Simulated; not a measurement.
How far is this Zr₄ScCu from the hull?

Method: DFT PBE, scalar-relativistic, plane waves, PAW. All cells share a 420 eV cutoff and Γ-centred k meshes spaced about 0.3 Å⁻¹ or finer (0.25 for metals, 2π included). No spin polarisation.

The zero of energy is the elements' standard structures at the same level; no fitted shifts are applied.

These are static total energies at zero pressure.

The competitors are the elements and 14 reference phases of this chemical system (from databases or known types, among them ScCu, ScCu2, Zr14Cu51, Zr2Cu, Zr3Cu, Zr3Cu8, Zr3Sc, Zr7Cu10), relaxed at the same level; other known phases may be missing.

The candidate was reached from: a relaxed cell, shaken at random and relaxed again.

```xyz
12
Lattice="5.6054 0.0000 0.0000 0.0000 3.2557 0.0000 -0.0193 0.0000 14.3811" Properties=species:S:1:pos:R:3 pbc="T T T"
Zr    3.1284    0.8139    4.4273
Zr    0.4981    2.4418    4.6112
Zr    3.2951    0.8139   12.6100
Zr    0.4565    2.4418   12.1536
Zr    2.2910    2.4418    1.7711
Zr    5.1296    0.8139    2.2275
Zr    2.4577    2.4418    9.9539
Zr    5.0879    0.8139    9.7699
Sc    1.4174    0.8139    7.2099
Sc    4.1686    2.4418    7.1712
Cu    0.9626    0.8139   14.2833
Cu    4.6235    2.4418    0.0978
```

The lowest competing mixture at this composition:

```json
{"phase": "Zr", "space group": "-", "source": "element", "share of atoms": "0.6667", "ΔE_f (eV/atom)": "-0.0009"}
{"phase": "ScCu", "space group": "Pm-3m (No. 221)", "source": "COD", "share of atoms": "0.3333", "ΔE_f (eV/atom)": "-0.284"}
```

The lowest database cell of Zr (-0.0009) lies slightly below the reference, hence the non-zero entry.

Question: What are the hull's energy here, the candidate's formation energy and its margin?

Answer: The hull lies at -0.095 eV/atom, the weighted sum of the last column. The candidate has 0.041 eV/atom, which is 136 meV/atom above it (137 meV/atom from unrounded values). It is metastable at best. Phonons aren't part of this comparison.
